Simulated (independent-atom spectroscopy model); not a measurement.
Calculated: angle-resolved photoelectron peak ratio of a uniform film on a substrate, with effective attenuation lengths from TPP-2M inelastic mean free paths (nominal band gaps) corrected for elastic scattering by the single-scattering albedo, Dirac-Hartree-Slater cross sections, magic-angle geometry in the dipole approximation. Angles are from the surface normal. Film Be (1.82 g/cm³) on GaAs (5.32 g/cm³), photon energy 1253.6 eV, peaks Be 1s (film) and As 3p3/2 (substrate).

Attenuation lengths: 2.63 nm for the film peak in the film, 2.58 nm for the substrate peak in the film and 1.98 nm in the substrate.

Q: The model is R = R∞·[1 − exp(−d/(L_f cos θ))]/exp(−d/(L_s cos θ)), with L_f and L_s the lengths of the film and substrate peaks in the film, and R∞ = 0.6037 the ratio of the two bulk signals. How thick is the film?

```csv
emission angle (°),film/substrate ratio
0,0.352
10,0.359
20,0.381
30,0.423
40,0.497
45,0.554
50,0.632
55,0.745
```

A: d = 1.2 nm. At normal emission 1 − exp(−d/L_f) = 0.366 and exp(−d/L_s) = 0.628, which gives R ≈ 0.352.
